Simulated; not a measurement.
Starting cell, TiPbO₃ (cubic perovskite):

```
CELL_PARAMETERS angstrom
      3.96654     0.00000     0.00000
      0.00000     3.96654     0.00000
      0.00000     0.00000     3.96654
ATOMIC_POSITIONS crystal
  Pb 0.00000 0.00000 0.00000
  Ti 0.50000 0.50000 0.50000
  O  0.00000 0.50000 0.50000
  O  0.50000 0.50000 0.00000
  O  0.50000 0.00000 0.50000
```

Scan: atom 5 (O, nearest neighbour Ti at 1.983 Å; its periodic images, 4.0 Å or more away, move with it) is displaced along Cartesian [111], direction (0.577, 0.577, 0.577) in Cartesian axes, by s. The other atoms stay.

Calculation: PBE (plane waves to 420 eV, PAW, scalar-relativistic). k mesh 7×7×7 (Γ-centred), Fermi-Dirac smearing 0.05 eV. The energy includes the smearing's −TS. Spin-orbit coupling is left out, though Pb is heavy. The PAW data are the program's earlier set. This is a high-temperature form of TiPbO3. TiPbO3 is run without spin polarisation. TiPbO3 was relaxed with its symmetry unable to fall. ΔE is measured from the undisplaced structure.

```json
[
 {"s (Å)": "-0.200", "ΔE (meV/cell)": "96.7"},
 {"s (Å)": "-0.160", "ΔE (meV/cell)": "61.0"},
 {"s (Å)": "-0.120", "ΔE (meV/cell)": "33.9"},
 {"s (Å)": "-0.080", "ΔE (meV/cell)": "15.0"},
 {"s (Å)": "-0.040", "ΔE (meV/cell)": "3.7"},
 {"s (Å)": "0.000", "ΔE (meV/cell)": "0.0"},
 {"s (Å)": "0.040", "ΔE (meV/cell)": "3.7"},
 {"s (Å)": "0.080", "ΔE (meV/cell)": "15.0"},
 {"s (Å)": "0.120", "ΔE (meV/cell)": "33.9"},
 {"s (Å)": "0.160", "ΔE (meV/cell)": "61.0"},
 {"s (Å)": "0.200", "ΔE (meV/cell)": "96.7"}
]
```

Question: What force constant k = d²E/ds² at s = 0 does the table give?

Answer: 4.6 eV/Å². It is the second difference of the nearest points, corrected with the next pair.

Question: With k = 4.64 eV/Å² from the forces, is the well harmonic out to s = 0.200 Å?

Answer: ½ks² = 92.9 meV/cell against the computed 96.7 meV/cell, so the well is close to harmonic there.

(For displaced atoms, the force is minus the slope of the energy, and its curvature is a force constant, which sets phonon frequencies.)
